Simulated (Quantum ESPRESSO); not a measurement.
```
Al2O3
1.0
    2.39880     1.38495     4.46271
   -2.39880     1.38495     4.46271
    0.00000    -2.76990     4.46271
Al O
4 6
Direct
  0.00000   0.00000   0.00000
  0.50000   0.50000   0.50000
  0.69320   0.69320   0.69320
  0.30680   0.30680   0.30680
  0.39604   0.10797   0.72036
  0.60396   0.89203   0.27964
  0.72036   0.39604   0.10797
  0.27964   0.60396   0.89203
  0.10797   0.72036   0.39604
  0.89203   0.27964   0.60396
```
The geometry is a computed Materials Project entry, not a measured one. It is Al2O3 in R-3; whether this form has been observed was not checked. Stability against distortions was not tested. Forces on the atoms reach 0.24 eV/Å at this level.

A lattice sum over point charges, one formal value an element (Al +3, O -2), with no Sternheimer factor, costs far less than a self-consistent run. Taken along the main axis of each site's self-consistent tensor, it gives:

```
site              V along that axis, point charges (a.u.)
----------------  ---------------------------------------
Al1 (atom 1)                                       -0.030
Al2 (atom 2)                                        0.028
Al3 (atoms 3, 4)                                    0.017
```

Q: How do the values of the PAW reconstruction of the field gradient on a scalar-relativistic PBE ground state (a modified build of Quantum ESPRESSO, JTH datasets) compare?

A: 
```csv
site,"Vzz, PAW (a.u.)",PAW over point charges
Al1,0.086,-2.9
Al2,-0.131,-4.7
Al3,0.208,12
```
Along that axis the sign differs on Al1, Al2.  Cores are frozen. Against all-electron runs on small test molecules, this scheme's |Vzz| missed by −7 % on Al, −2 to +6 % on O.
